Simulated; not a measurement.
A plane-wave DFT run (scalar-relativistic PAW potentials unless the input names others): input and command.

```yaml
crystal:
  lattice:
    - [2.1505945362, 1.2416463344, 8.258770864]
    - [-2.1505945362, 1.2416463344, 8.258770864]
    - [0.0, -2.4832926688, 8.258770864]
  atoms:
    - { symbol: Bi, position: [0.3928526126, 0.3928526126, 0.3928526126] }
    - { symbol: Te, position: [0.2232459285, 0.2232459285, 0.2232459285] }
    - { symbol: Te, position: [0.9782099325, 0.9782099325, 0.9782099325] }
    - { symbol: Te, position: [0.8041905265, 0.8041905265, 0.8041905265] }
basis:
  ecutwfc: 500
kpoints:
  mp_grid: { grid: [12, 12, 12] }
hamiltonian:
  xc: r2scan
scf:
  occupations: { method: gaussian, width: 0.1 }
  max_iter: 5
output:
  forces: true
  eigenvalues: true
  stress: true
```

```bash
dft run input.yaml --threads 1 --pin off --max-ram 3072MiB --backend cpu --events-out ev --progress --plain --runs-dir out
```

Abridged log:
```
Basis set: ecut = 500 eV, 3367 PW (Γ), FFT grids on a1−a3, a2−a3, a3, exchange–correlation on 128×128×256 points (64 copies of the dense FFT grid, shifted against one another)
Bands: 38, of which v1, the nominal top of the filled ones, is band 32 counted from 1 (31 counted from 0)
Symmetry: 6 space group operations
k-points: 189 of 1728 (time reversal used)
SCF iter   1: F=—  HF=-33395.199526 eV  |F-HF|=—  |Δ(HF+E_count)|=         —  Δρ=2.89e-3  dr2=1.74e-2  dr2_τ=1.27e-3  ethr=1.77e-3  ⟨swp⟩=9.1  Hψ=33496  notcnv=0
SCF iter   2: F=—  HF=-33395.217938 eV  |F-HF|=—  |Δ(HF+E_count)|=   1.84e-2  Δρ=1.11e-3  dr2=3.62e-3  dr2_τ=5.16e-5  ethr=2.75e-5  ⟨swp⟩=2.0  Hψ=15562  notcnv=0  defer=262
SCF iter   3: F=—  HF=-33395.217852 eV  |F-HF|=—  |Δ(HF+E_count)|=   8.56e-5  Δρ=6.12e-4  dr2=6.27e-4  dr2_τ=1.90e-5  ethr=5.74e-6  ⟨swp⟩=6.7  Hψ=38723  notcnv=0
SCF iter   4: F=—  HF=-33395.217711 eV  |F-HF|=—  |Δ(HF+E_count)|=   1.42e-4  Δρ=1.67e-4  dr2=4.77e-5  dr2_τ=1.28e-6  ethr=9.95e-7  ⟨swp⟩=4.0  Hψ=30389  notcnv=0
SCF iter   5: F=—  HF=-33395.217701 eV  |F-HF|=—  |Δ(HF+E_count)|=   1.01e-5  Δρ=4.66e-5  dr2=3.91e-6  dr2_τ=7.36e-8  ethr=7.57e-8  ⟨swp⟩=3.4  Hψ=22980  notcnv=0
```

What should be changed?

The fault is too few SCF iterations (scf.max_iter: not typed → 5, the first being the value of the sound run). Setting it back cures it. The log, from which this was withheld above, says: «Error: did not converge after 5 iterations: dr2 = 3.91e-6 (threshold 1.00e-7), under the density mixer `msr1`, which `scf.mixing.algorithm: auto` chose by the deck's other keys (type `scf.mixing.algorithm: msr1` to keep it); raise `scf.max_iter`, which need not help a stalled SCF, or adjust the mixing (`scf.mixing`) or, under a smearing, its width (`scf.occupations.width` …» The run stopped without converging. A reference run on usual settings, whose relaxation ended at this geometry, converged, and the end of its own relaxation has pressure -0.03 GPa, largest force 0.010 eV/Å, no gap on the mesh.

Time: 2.8 min on 1 thread of Arm Neoverse V2 (shared host), peak memory 1.1 GiB.